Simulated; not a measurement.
### Question
Cs (fcc (Cu type), space group No. 225) is relaxed with LDA (plane waves, PAW). What lattice parameters of the conventional cell result?

### Answer
a = 7.273 Å.

Space group Fm-3m (fcc (Cu type)). The workflow started from a Materials Project entry (that database holds measured and hypothetical structures alike); the Crystallography Open Database files this formula in space group No. 225, but the cells were not matched. It is not the phase usual at ambient conditions (space group No. 229). The LDA relaxation kept the symmetry of its start; its stability against distortions is not shown here. Spin–orbit coupling is left out wherever it is not named.

Potentials: the later of the program's two PAW sets.
